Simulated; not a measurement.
B$_{2}$O$_{3}$: computed property card

B2O3:
```
B2O3
1.0
    4.34438     0.00000     0.00000
   -2.17219     3.76234     0.00000
    0.00000     0.00000     8.39031
B O
6 9
Direct
  0.77021   0.60263   0.77530
  0.39737   0.16758   0.10863
  0.83242   0.22979   0.44197
  0.60263   0.77021   0.22470
  0.16758   0.39737   0.89137
  0.22979   0.83242   0.55803
  0.14388   0.54589   0.46196
  0.45411   0.59799   0.79530
  0.40201   0.85612   0.12863
  0.54589   0.14388   0.53804
  0.59799   0.45411   0.20470
  0.85612   0.40201   0.87137
  0.00000   0.84023   0.66667
  0.15977   0.15977   0.00000
  0.84023   0.00000   0.33333
```

Space group P3_121 (No. 152); conventional cell a = 4.3444 Å, b = 4.3444 Å, c = 8.3903 Å, α = 90.00°, β = 90.00°, γ = 120.00°.

Method: r²SCAN (plane waves, PAW). The cell and atoms are relaxed at this level. Other levels are named where they apply.

**Cell and energy**

* **Volume per atom**: 9.14 Å³
* **Density**: 2.53 g/cm³
* **Formation energy from the elements (no fitted shifts)**: -2.52 eV/atom

**Electronic structure**

* **Band gap**: 7.35 eV (indirect)
* **Valence-band maximum**: off the standard path, at k = (-0.115, 0.448, 0.427) in fractions of the reciprocal vectors
* **Conduction-band minimum**: at A
* **Smallest direct gap on the standard path**: 7.59 eV
* **Hole effective mass**: 2.1, 3.4, 29 mₑ (principal values)
* **HSE06 gap on the r²SCAN cell**: 8.46 eV

**Mechanics**

Bulk modulus (Birch–Murnaghan fit): 42.5 GPa
Pressure derivative B′: 8.0
Elastic constants (relaxed ions, GPa): C11 = 172, C12 = 45.8, C13 = 11.0, C14 = -13.7, C33 = 58.6, C44 = 47.4
Mechanical stability: stable (all eigenvalues of C positive)
Hill bulk and shear moduli: 51.5 and 50.3 GPa
Young's modulus: 114 GPa
Poisson's ratio: 0.13
Debye temperature from the elastic constants: 696 K
Piezoelectric stress constants (proper, relaxed ions, C/m²): e11 = -0.20, e12 = e26 = 0.20, e14 = 0.09, e25 = -0.09

**Dielectric response**

Electronic dielectric constant ε∞ (DFPT): 2.71 (xx = yy), 2.65 (zz)
Static dielectric constant ε0 (ions relaxed, cell fixed): 4.94 (xx = yy), 4.76 (zz)
Born charges (a third of the trace): B +2.47, O -1.65 to -1.64 e

**Phonons**

- Highest zone-centre frequency (without LO–TO term) = 1476 cm⁻¹
- Zone-centre stability = no imaginary mode at Γ
- Dynamical stability on the path = stable (no imaginary branch)
- Zero-point energy = 132.9 meV/atom
- Vibrational entropy at 300 K = 10.9 J/(K·mol of atoms)

**Charges**

- Bader charges: B +2.45, O -1.64 to -1.63 e

The workflow started from a Materials Project entry (that database holds measured and hypothetical structures alike); the Crystallography Open Database files this formula in space group No. 152, but the cells were not matched. Whether it is the stable phase at ambient conditions was not checked. Symmetry was held in the r²SCAN relaxation. Signs of piezoelectric constants follow the polarity of the cell as given. The references are the lowest solids computed at this level, not always the standard phases (solids in place of the gases).

Potentials: the later of the program's two PAW sets.
